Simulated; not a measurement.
Candidates compared on computed values. The energy that a pulse needs to warm a small volume, and the thermal time constant, scale with heat capacity per volume.

α-quartz SiO2 serves as the reference. A cube of 20 nm edge is warmed by 100 K from 300 K, with the heat capacity held at its 300 K value. All rows have a gap.

Computed with a plane-wave PAW program. C_V, highest phonon, zero-point energy, vibrational entropy: LDA, harmonic phonons over the whole zone; volume per atom: LDA, relaxed cell.

Runs started from generated or typed cells of the structure named: ZnSe. Not checked to be the ambient phase: BaTiO3 (R3m, slightly distorted cubic perovskite). Known as low-temperature phases: BaTiO3 (R3m, slightly distorted cubic perovskite). Spin–orbit coupling is left out unless named.

| crystal | C_V at 300 K (J/(K·mol of atoms)) | V (Å³/atom) | highest phonon (cm⁻¹) | zero-point energy (meV/atom) | vibrational entropy at 300 K (J/(K·mol of atoms)) |
|---|---|---|---|---|---|
| BaTiO3 (R3m, slightly distorted cubic perovskite) | 20.1 | 12.28 | 794 | 59 | 21.0 |
| PbF2 (fluorite) | 23.5 | 16.36 | 346 | 30 | 36.0 |
| ZnSe (zinc blende) | 23.6 | 21.57 | 253 | 30 | 35.6 |
| α-quartz SiO2, reference | 14.9 | 12.23 | 1233 | 104 | 14.3 |

Model: share of the Dulong–Petit value = C_V/24.94; C per volume = C_V/(0.6022 V); energy = C per volume × edge³ × ΔT, with 1 nm³ = 10⁻²¹ cm³.

Compute share of 3R, heat capacity per volume and energy for ZnSe, showing the steps.


- share of 3R: 100 × 23.6/24.94 = 95 %
- heat capacity per volume: 23.6/(0.6022 × 21.57) = 1.817 J/(K·cm³)
- energy: 1.817 × 20³ × 100 × 10⁻⁶ = 1.5 fJ

Which order results for heat capacity per volume (lowest first)?

The same steps for every row:

```tsv
crystal	share of 3R (%)	C per volume (J/(K·cm³))	energy (fJ)
BaTiO3 (R3m, slightly distorted cubic perovskite)	81	2.718	2.2
PbF2 (fluorite)	94	2.385	1.9
ZnSe (zinc blende)	95	1.817	1.5
α-quartz SiO2, reference	60	2.023	1.6
```

In order of heat capacity per volume, lowest first: ZnSe (1.817 ± 0.098), α-quartz SiO2 (2.023 ± 0.11), PbF2 (2.385 ± 0.13), BaTiO3 (R3m, slightly distorted cubic perovskite) (2.718 ± 0.15). The ± follows from allowances picked for this note (C_V 2 %, volume per atom 4 %, 3 % for the model), carried to first order and added in quadrature; ≈ joins neighbours closer than their two ± added in quadrature. 1 of the 3 others clearly beat the reference on this figure.

Constant-volume harmonic values; C_P is higher, by little in stiff crystals and by several percent in soft ones. Where several phases of a formula are at hand, those over 0.1 eV/atom above the lowest were not drawn (by r²SCAN where it compared them, else by the largest value; a layered or molecular lowest phase counts only with a dispersion term); other phases could lie lower still. Each row is the phase named, which need not be the stable one under ambient conditions. Rows were sampled with a lean to familiar crystals, related or not, whatever their agreement with measurement; tables with many equal figures were not kept. Limits of the draw: crystals with a gap; no unfamiliar magnets, and cubic perovskites only if shown or known to be stable. As a rule kept out of such tables: 4f compounds, open-shell compounds run without a Hubbard term, cells found unstable in the tests at hand, cells close to a higher symmetry, and runs set to a pressure or over 12 % in volume from the crystal's fullest run.
